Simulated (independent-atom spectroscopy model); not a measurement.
## WSBr₄: microprobe k-ratios

Material: WSBr₄, density 4.645 g/cm³ (from a DFT-relaxed cell). Simulated microprobe data: single-scattering Monte Carlo (8000 tracks, Dirac elastic cross sections, Joy-Luo stopping), k-ratios against notional pure-element standards, absorption on the way out, no fluorescence or Coster-Kronig feeding. H to Be give no line.

Beam 25 keV at normal incidence, take-off angle 40°.

```tsv
line	mass share (%)	k-ratio	k / mass fraction	escaping fraction	mean depth (nm)
W Lα	34.3	0.316	0.92	0.95	700
S Kα	6.0	0.0263	0.44	0.31	890
Br Lα	59.7	0.556	0.93	0.50	920
```

Run: 1.2 s of CPU time on 1 thread of Intel(R) Xeon(R) Processor @ 2.60GHz (shared host), peak memory 0.87 GiB. The time includes the standards where they had not yet been cached.
